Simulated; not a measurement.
AlSb (zinc blende, space group No. 216) under volume change, r²SCAN in a plane-wave PAW code, scaled uniformly.

| V (Å³/atom) | E − E(relaxed) (meV/atom) | P (GPa) | gap on the k-mesh (eV) |
|---|---|---|---|
| 26.813 | 49.1 | 6.45 | 1.36 |
| 27.697 | 20.6 | 3.95 | 1.42 |
| 28.581 | 4.9 | 1.82 | 1.47 |
| 29.465 | 0.0 | 0.00 | 1.53 |
| 30.348 | 4.4 | -1.54 | 1.57 |
| 31.232 | 16.6 | -2.86 | 1.51 |
| 32.116 | 35.5 | -3.97 | 1.33 |

### Question
What does a third-order Birch–Murnaghan fit give for V₀, B₀ and B′?

### Answer
V₀ = 29.47 Å³/atom, B₀ = 55.6 GPa, B′ = 4.3.

Space group F-43m (zinc blende). The r²SCAN relaxation kept the symmetry of its start; of distortions, only those at the zone centre were tested. Spin–orbit coupling is left out wherever it is not named.

Potentials: the later of the program's two PAW sets.
